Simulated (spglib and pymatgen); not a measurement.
Space group P6₄22 (No. 181); a = 4.8059 Å, b = 4.8059 Å, c = 6.5882 Å, α = 90.00°, β = 90.00°, γ = 120.00°

| atom | site | symmetry | x | y | z |
|---|---|---|---|---|---|
| Nb | 3c | 222 | 0.5000 | 0.0000 | 0.0000 |
| Si | 6i | ..2 | 0.1581 | 0.3162 | 0.0000 |

All Si atoms are moved by 0.15 Å along [010], the rest is kept.

What space group results, and how do the sites split?

Monoclinic, point group 2 (order 2, from 12), Pearson symbol mS18. (No energy is implied.) Sites in one of the equivalent settings:

Space group C2 (No. 5); a = 8.324 Å, b = 4.806 Å, c = 6.588 Å, α = 90.00°, β = 90.00°, γ = 90.00°

```json
[
 {"atom": "Nb", "site": "4c", "symmetry": "1", "x": "0.2500", "y": "0.2500", "z": "0.3333"},
 {"atom": "Nb", "site": "2a", "symmetry": "2", "x": "0.0000", "y": "0.5000", "z": "0.0000"},
 {"atom": "Si", "site": "4c", "symmetry": "1", "x": "0.1581", "y": "0.0312", "z": "0.0000"},
 {"atom": "Si", "site": "4c", "symmetry": "1", "x": "0.0790", "y": "0.7941", "z": "0.3333"},
 {"atom": "Si", "site": "4c", "symmetry": "1", "x": "0.0790", "y": "0.2683", "z": "0.6667"}
]
```

Structure: Materials Project mp-12104, relaxed with DFT. Worked out with spglib and pymatgen to 0.01 Å.
